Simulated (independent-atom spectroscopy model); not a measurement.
MgCoGe: ion backscattering

Material: MgCoGe, density 5.688 g/cm³ (from a DFT-relaxed cell). Simulated ion backscattering from a thin film (Rutherford cross sections with L'Ecuyer screening, mean atomic weights, no energy loss or resonances); ideal resolution, and atoms about as light as the ion give no peak.

Input settings:

```yaml
task: "rbs"
elements: ["Mg", "Co", "Ge"]
counts: [1, 1, 1]
density: 5.688   # g/cm^3
ion: "He"
ion_energy: 2.3   # MeV
scattering_angle: 150   # deg
```

Conditions: 2.3 MeV ⁴He ions, scattering angle 150°.

```
energy (keV)  assignment  relative intensity  kinematic factor  cross section (b/sr)
        1237          Mg                13.5            0.5376                 0.154
        1784          Co                71.1            0.7758                 0.811
        1872          Ge               100.0            0.8139                  1.14
```

Problem. How do the shares of the listed intensity compare with the atomic fractions?

Solution. Ge: 54.2 % of the intensity, 33.3 % of the atoms; Co: 38.5 % of the intensity, 33.3 % of the atoms; Mg: 7.3 % of the intensity, 33.3 % of the atoms. The Rutherford cross section grows roughly as Z².
